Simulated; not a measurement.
Sr2Pb:
```
CELL_PARAMETERS angstrom
      8.24372     0.00000     0.00000
      0.00000     5.41698     0.00000
      0.00000     0.00000    10.09423
ATOMIC_POSITIONS crystal
  Sr 0.83839 0.25000 0.07424
  Sr 0.66161 0.75000 0.57424
  Sr 0.33839 0.25000 0.42576
  Sr 0.16161 0.75000 0.92576
  Sr 0.98032 0.25000 0.68595
  Sr 0.51968 0.75000 0.18595
  Sr 0.48032 0.25000 0.81405
  Sr 0.01968 0.75000 0.31405
  Pb 0.25230 0.25000 0.10448
  Pb 0.24770 0.75000 0.60448
  Pb 0.75230 0.25000 0.39552
  Pb 0.74770 0.75000 0.89552
```

Relaxed with PBEsol. Special points in fractions of this cell's reciprocal vectors: Γ (0.000, 0.000, 0.000); X (0.500, 0.000, 0.000); S (0.500, 0.500, 0.000); Y (0.000, 0.500, 0.000); Z (0.000, 0.000, 0.500); U (0.500, 0.000, 0.500); R (0.500, 0.500, 0.500); T (0.000, 0.500, 0.500).

Question: List the band energies nearest the Fermi level at these points for PBEsol with spin–orbit coupling in a plane-wave PAW code.

Answer: In eV from the Fermi level; about four levels below and three above (degenerate sets whole), none deeper than 8.9 eV; points with the same levels are listed once.

| k | below | above |
|---|---|---|
| Γ | -0.09 -0.09 0.00 0.00 | 0.14 0.14 0.82 0.82 |
| X | -0.39 -0.39 -0.39 -0.39 | 0.58 0.58 0.58 0.58 |
| S | -0.53 -0.53 -0.53 -0.53 | 0.93 0.93 0.93 0.93 |
| Y | -0.47 -0.47 -0.47 -0.47 | 0.42 0.42 0.42 0.42 |
| Z | -0.16 -0.16 -0.16 -0.16 | 0.58 0.58 0.58 0.58 |
| U | -0.32 -0.32 -0.32 -0.32 | 0.85 0.85 0.85 0.85 |
| R | -0.55 -0.55 -0.55 -0.55 | 0.63 0.63 0.63 0.63 |
| T | -0.54 -0.54 -0.54 -0.54 | 0.17 0.17 0.17 0.17 |

Space group Pnma. The workflow started from an entry of the Crystallography Open Database (COD). Its standing as an ambient phase is unchecked. The cell was relaxed with PBEsol under the symmetry of its start; whether a distortion lowers the energy is not shown. The Fermi level of a semimetal is unsure by some 0.05 eV on such meshes.

Potentials: the later of the program's two PAW sets.
